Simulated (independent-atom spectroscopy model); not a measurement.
Ion backscattering of RbTlF₄

Material: RbTlF₄, density 5.258 g/cm³ (from a DFT-relaxed cell). Simulated ion backscattering from a thin film (Rutherford cross sections with L'Ecuyer screening, mean atomic weights, no energy loss or resonances); ideal resolution, and atoms about as light as the ion give no peak.

Conditions: 2 MeV ⁴He ions, scattering angle 165°.

```tsv
energy (keV)	assignment	relative intensity	kinematic factor	cross section (b/sr)
862	F	4.6	0.4312	0.0994
1663	Rb	21.0	0.8317	1.82
1852	Tl	100.0	0.9259	8.64
```
